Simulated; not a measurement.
Starting cell, YN (rock salt):

```xyz
4
Lattice="0.0000 4.8957 4.8957 2.4478 2.4478 4.8957 2.4478 2.4478 0.0000" Properties=species:S:1:pos:R:3 pbc="T T T"
N      0.0000     0.0000     0.0000
N      0.0000     2.4478     2.4478
Y      2.4478     7.3435     7.3435
Y      2.4478     4.8957     4.8957
```

A phonon eigenvector at X = (0.5, 0.5, 0.0) is frozen into this cell: atom i moves by Q times the vector below, so Q is the largest atomic displacement, in Å. The cell is held. (q is in reciprocal vectors of the primitive cell; the cell shown is doubled to hold the pattern.)

```csv
atom,x,y,z
N1,0.000,0.000,1.000
N2,0.000,0.000,-1.000
Y3,0.000,0.000,0.094
Y4,0.000,0.000,-0.094
```

Computed with r2SCAN (plane waves to 500 eV, PAW, scalar-relativistic). k mesh 12×12×12 (Γ-centred), Fermi-Dirac smearing 0.05 eV. E stands for the smeared free energy. YN is run without spin polarisation. YN was relaxed with its symmetry unable to fall. ΔE is measured from the undisplaced structure.

| Q (Å) | ΔE (meV/cell) |
|---|---|
| -0.2800 | withheld |
| -0.2333 | 629 |
| -0.1867 | 400 |
| -0.1400 | 223 |
| -0.0933 | 99 |
| -0.0467 | 25 |
| 0.0000 | 0 |
| 0.0467 | 25 |
| 0.0933 | 99 |
| 0.1400 | 223 |
| 0.1867 | 400 |
| 0.2333 | 629 |
| 0.2800 | withheld |

**Question.** Fit an even polynomial form (powers 2, 4) to the given rows and predict ΔE at Q = -0.2800.

**Answer.** Least squares on the 11 given rows: ΔE = (11310)·Q² + (4547)·Q⁴, in meV/cell with Q in Å; root-mean-square residual 0.3 meV/cell. At -0.2800 the fit gives 915 meV/cell; the calculation gives 914 meV/cell, so the extrapolation is off by 1 (+0.1 %). The quadratic term alone would give 887 meV/cell.

(For displaced atoms, the force is minus the slope of the energy, and its curvature is a force constant, which sets phonon frequencies.)
